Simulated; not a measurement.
Given:

ZrTa:
```cif
data_TaZr
_chemical_formula_sum 'Ta1 Zr1'
_space_group_name_H-M_alt 'P 1'
_space_group_IT_number 1
_cell_length_a 3.39663
_cell_length_b 3.39663
_cell_length_c 3.39663
_cell_angle_alpha 90.000
_cell_angle_beta 90.000
_cell_angle_gamma 90.000
loop_
_space_group_symop_operation_xyz
  'x, y, z'
loop_
_atom_site_label
_atom_site_type_symbol
_atom_site_fract_x
_atom_site_fract_y
_atom_site_fract_z
_atom_site_occupancy
Ta1 Ta 0.00000 0.00000 0.00000 1
Zr1 Zr 0.50000 0.50000 0.50000 1
```

This is the PBEsol-relaxed structure.

### Question
All from PBEsol in a plane-wave PAW code, unless another level is named. Predict the Poisson's ratio.

### Answer
0.40.

### Question
Next, the elastic constants (relaxed ions, GPa)?

### Answer
C11 = 162, C12 = 128, C44 = 40.4.

### Question
What about the highest zone-centre frequency?

### Answer
172 cm⁻¹.

Space group Pm-3m (CsCl type). The start of the workflow was typed in or built on a structure type; neither database checked (COD, Materials Project) lists it. Its standing as an ambient phase is unchecked. Symmetry was held in the PBEsol relaxation; of distortions, only those at the zone centre were tested. No spin polarisation was allowed. Its formation energy is positive at this level, so the cell may be metastable or incomplete. As this level gives no gap, shear constants depend on the k-mesh and smearing (Fermi–Dirac, 0.1 eV here). As this level gives no gap, phonon frequencies hold no LO–TO term and depend on the k-mesh and smearing (Fermi–Dirac, 0.1 eV here). Spin–orbit coupling is left out wherever it is not named.

Potentials: the earlier of the program's two PAW sets. The files were generated under PBE; for other functionals the program regenerates the frozen cores, and for LDA and PBEsol the local potential too.
